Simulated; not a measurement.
MgSe:
```cif
data_Mg4Se4
_chemical_formula_sum 'Mg4 Se4'
_space_group_name_H-M_alt 'Fm-3m'
_space_group_IT_number 225
_space_group_name_Hall '-F 4 2 3'
_cell_length_a 5.50833
_cell_length_b 5.50833
_cell_length_c 5.50833
_cell_angle_alpha 90.000
_cell_angle_beta 90.000
_cell_angle_gamma 90.000
loop_
_atom_site_label
_atom_site_type_symbol
_atom_site_symmetry_multiplicity
_atom_site_Wyckoff_symbol
_atom_site_fract_x
_atom_site_fract_y
_atom_site_fract_z
_atom_site_occupancy
Mg1 Mg 4 a 0.00000 0.00000 0.00000 1
Se1 Se 4 b 0.50000 0.50000 0.50000 1
```
(The calculation used a cell of 2 atoms; values per cell refer to that cell.)

Relaxed with PBE.

### Question
Decompose the optical modes at the zone centre into irreducible representations, and say which are infrared and Raman allowed.

### Answer
Point group m-3m: Γ_opt = T1u. Infrared: T1u. Raman: none.

### Question
Assign frequencies (DFPT, DFT-PBE with PAW potentials; without the LO–TO term).

### Answer
T1u 172 cm⁻¹.

The cell was relaxed with PBE under the symmetry of its start; phonons on a q-mesh show no instability.

Potentials: the later of the program's two PAW sets.
